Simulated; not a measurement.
W$_{2}$C:
```cif
data_CW2
_chemical_formula_sum 'C1 W2'
_space_group_name_H-M_alt 'P-3m1'
_space_group_IT_number 164
_space_group_name_Hall '-P 3 2"'
_cell_length_a 3.06103
_cell_length_b 3.06103
_cell_length_c 4.67884
_cell_angle_alpha 90.000
_cell_angle_beta 90.000
_cell_angle_gamma 120.000
loop_
_atom_site_label
_atom_site_type_symbol
_atom_site_symmetry_multiplicity
_atom_site_Wyckoff_symbol
_atom_site_fract_x
_atom_site_fract_y
_atom_site_fract_z
_atom_site_occupancy
C1 C 1 a 0.00000 0.00000 0.00000 1
W1 W 2 d 0.33333 0.66667 0.25341 1
```

Relaxed at zero pressure with the unnamed program at the PBE level (PAW).

Question: The volume is lowered by 3 % and shape and atoms relax at that volume. What pressure results, and how do the axes share the change?

Answer: 10.1 GPa; a -1.2 %, b -1.2 %, c -0.7 %; the energy rises by 12 meV/atom.

Question: Give the new structure.

Answer: 
Space group P-3m1 (No. 164); a = 3.025 Å, b = 3.025 Å, c = 4.647 Å, α = 90.00°, β = 90.00°, γ = 120.00°

| atom | site | symmetry | x | y | z |
|---|---|---|---|---|---|
| C | 1a | -3m. | 0.0000 | 0.0000 | 0.0000 |
| W | 2d | 3m. | 0.3333 | 0.6667 | 0.2554 |

The phase is kept; no other phase was compared at this pressure.

The PBE relaxation kept the symmetry of its start. No spin polarisation was allowed. Spin–orbit coupling is left out wherever it is not named.

Potentials: the later of the program's two PAW sets.
